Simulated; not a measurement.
Here is the system:

Co:
```
CELL_PARAMETERS angstrom
      2.46838     0.00000     0.00000
     -1.23419     2.13768     0.00000
      0.00000     0.00000     4.01941
ATOMIC_POSITIONS crystal
  Co 0.33333 0.66667 0.25000
  Co 0.66667 0.33333 0.75000
```
The run is spin-polarised.

This is the r²SCAN-relaxed structure.

Task: All from r²SCAN (plane waves, PAW), unless another level is named. Give the magnetic order.

Result: ferromagnetic.

Space group P6_3/mmc (hcp (Mg type)). The r²SCAN relaxation kept the symmetry of its start. Magnetic state: ferromagnetic, chosen from 5 collinear starts compared on coarse meshes (ties went to the first, and starts can fall back to one state), not a proven ground state. Textbook magnetic order: ferromagnetic. Other orbital occupations within this spin state were not tried. For itinerant 3d metals, meta-GGAs of the SCAN family and hybrids are commonly reported to give too large moments.

Potentials: the earlier of the program's two PAW sets. The files were generated under PBE; for other functionals the program regenerates the frozen cores, and for LDA and PBEsol the local potential too.
